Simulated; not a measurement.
An input:

Input:
```yaml
crystal:
  lattice:
    - [1.3874111668, 0.8010222106, 13.59383]
    - [-1.3874111668, 0.8010222106, 13.59383]
    - [0.0, -1.6020444212, 13.59383]
  atoms:
    - { symbol: Pt, position: [0.861111, 0.861111, 0.861111] }
    - { symbol: Pt, position: [0.583333, 0.583333, 0.583333] }
    - { symbol: Pt, position: [0.305556, 0.305556, 0.305556] }
    - { symbol: Pt, position: [0.694444, 0.694444, 0.694444] }
    - { symbol: Pt, position: [0.416667, 0.416667, 0.416667] }
    - { symbol: Pt, position: [0.138889, 0.138889, 0.138889] }
kpoints:
  mp_grid: { grid: [14, 14, 14] }
hamiltonian:
  xc: r2scan
  pseudopotentials: { paw: { folder: ./paw }, kind: paw }
scf:
  occupations: { method: gaussian, width: 0.1 }
relax:
  f_tol: 0.02
  max_steps: 150
  cell: {}
output: { eigenvalues: true }
```

Q: How many symmetry operations and irreducible k-points will the run report?

A: 12 operations, 288 of 2744 k-points.

Q: With a cutoff of 500 eV, how many plane waves at Γ?

A: 2275.

It took around 18 core-minutes (rough) on shared server cores.

Space group R-3m. The start of the workflow was typed in or built on a structure type; neither database checked (COD, Materials Project) lists it. It is not the phase usual at ambient conditions (space group No. 225). The cell was relaxed with r²SCAN under the symmetry of its start; its stability against distortions is not shown here. No spin polarisation was allowed. Spin–orbit coupling is left out wherever it is not named.

Potentials: the earlier of the program's two PAW sets. The files were generated under PBE; for other functionals the program regenerates the frozen cores, and for LDA and PBEsol the local potential too.

The program is a plane-wave DFT code.
